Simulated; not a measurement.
Values for one crystal, relaxed and computed with plane-wave PAW PBEsol; other levels are named.

| Item | Result |
|---|---|
| Volume per atom | 21.34 Å³ |
| Band gap | 1.76 eV (smallest direct gap 1.76 eV) |
| Electronic dielectric constant ε∞ (DFPT) | 6.17 (xx), 6.28 (yy), 6.44 (zz) |
| Hill bulk and shear moduli | 34.8 and 24.9 GPa |
| Pressure derivative B′ | 6.4 |
| Valence-band maximum | on the Γ–C line, 11 % of the way from Γ (k = 0.042, 0.042, 0.000 in fractions of the reciprocal vectors) |
| Hole effective mass | 0.31, 1.8, 28 mₑ (principal values) |

Task: Which compound is it?
(A) BaS, rock salt
(B) Ga2S3, Cc (Pearson symbol mS20)
(C) FeS2, Pnnm (Fe on 2a, S on 4g)
(D) GaN, zinc blende

Result: B, Ga2S3, Cc (Pearson symbol mS20)

The first step of the workflow began from a Materials Project structure, measured or hypothetical; the Crystallography Open Database files this formula in space group No. 9, but the cells were not matched. Whether it is the stable phase at ambient conditions was not checked. The PBEsol relaxation kept the symmetry of its start; its stability against distortions is not shown here. Spin–orbit coupling is left out wherever it is not named.

Potentials: the later of the program's two PAW sets.
